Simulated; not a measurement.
SnS:
```yaml
crystal:
  lattice:
    - [1.90565, -6.08544, 0.00000]
    - [1.90565, 6.08544, 0.00000]
    - [0.00000, 0.00000, 5.78995]
  atoms:
    - { symbol: Sn, position: [0.15856, 0.84144, 0.75000] }
    - { symbol: Sn, position: [0.84144, 0.15856, 0.25000] }
    - { symbol: S, position: [0.80500, 0.19500, 0.75000] }
    - { symbol: S, position: [0.19500, 0.80500, 0.25000] }
```

This is the PBE-relaxed structure.

### Question
All from PBE (plane waves, PAW), unless another level is named. Give the band gap.

### Answer
1.17 eV (indirect).

### Question
What about the electron effective mass?

### Answer
0.37, 0.44, 0.97 mₑ (principal values).

### Question
And the formation energy from the elements (no fitted shifts)?

### Answer
-0.39 eV/atom.

### Question
Predict the weight of the valence-edge state by species (Voronoi cells).

### Answer
S 67 %, Sn 33 %.

### Question
And the weight of the conduction-edge state by species (Voronoi cells)?

### Answer
Sn 62 %, S 38 %.

Space group Cmcm. The first step of the workflow began from a Materials Project structure, measured or hypothetical; the Crystallography Open Database files this formula in space group No. 63, but the cells were not matched. It is not the phase usual at ambient conditions (space group No. 62). The cell was relaxed with PBE under the symmetry of its start; its stability against distortions is not shown here. A crystal of weakly bound layers computed without a dispersion correction: the cell and the soft elastic constants depend strongly on that. The references are the lowest solids computed at this level, not always the standard phases. Scalar-relativistic: spin–orbit coupling is off unless named, which matters more the heavier the elements.

Potentials: the later of the program's two PAW sets.
